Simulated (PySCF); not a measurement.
A molecule has these computed properties:

```
Quantity                                                                                           Result
----------------------------------------------------------------------------------------------  ---------
dipole moment (ωB97X/def2-TZVP, PySCF; gas phase, geometry B3LYP-D3(BJ)/def2-SVP)                  0.00 D
orbital gap (ωB97X/def2-TZVP, PySCF; gas phase, geometry B3LYP-D3(BJ)/def2-SVP)                   9.37 eV
mean static polarisability (ωB97X/def2-TZVP, PySCF; gas phase, geometry B3LYP-D3(BJ)/def2-SVP)  121 bohr³
dipole moment (PBE/def2-TZVP, PySCF; gas phase, geometry B3LYP-D3(BJ)/def2-SVP)                    0.00 D
highest occupied level (PBE/def2-TZVP, PySCF; gas phase, geometry B3LYP-D3(BJ)/def2-SVP)         -7.61 eV
mean static polarisability (PBE/def2-TZVP, PySCF; gas phase, geometry B3LYP-D3(BJ)/def2-SVP)    127 bohr³
orbital gap (PBE/def2-TZVP, PySCF; gas phase, geometry B3LYP-D3(BJ)/def2-SVP)                     3.03 eV
highest occupied level (ωB97X/def2-TZVP, PySCF; gas phase, geometry B3LYP-D3(BJ)/def2-SVP)      -11.28 eV
```

**Question.** Identify it.
A. H5BrN2Sn (SMILES [NH2][SnH]([NH2])[Br])
B. CH5Cl2NOSn (SMILES C[O][Sn]([NH2])([Cl])[Cl])
C. Br4Sn (SMILES [Br][Sn]([Br])([Br])[Br])
D. CH3BrClIn (SMILES [CH3][In]([Cl])[Br])

**Answer.** C, Br4Sn (SMILES [Br][Sn]([Br])([Br])[Br]). The others differ: CH5Cl2NOSn (SMILES C[O][Sn]([NH2])([Cl])[Cl]) has orbital gap 3.47 eV (PBE/def2-TZVP, PySCF; gas phase, geometry r2SCAN-D4/def2-SVP) and highest occupied level -6.68 eV (PBE/def2-TZVP, PySCF; gas phase, geometry r2SCAN-D4/def2-SVP); H5BrN2Sn (SMILES [NH2][SnH]([NH2])[Br]) has orbital gap 4.18 eV (PBE/def2-TZVP, PySCF) and highest occupied level -6.25 eV (PBE/def2-TZVP, PySCF); CH3BrClIn (SMILES [CH3][In]([Cl])[Br]) has dipole moment 3.75 D (ωB97X/def2-TZVP, PySCF; gas phase, geometry PBE-D3(BJ)/def2-SVP) and dipole moment 3.62 D (PBE/def2-TZVP, PySCF; gas phase, geometry PBE-D3(BJ)/def2-SVP).
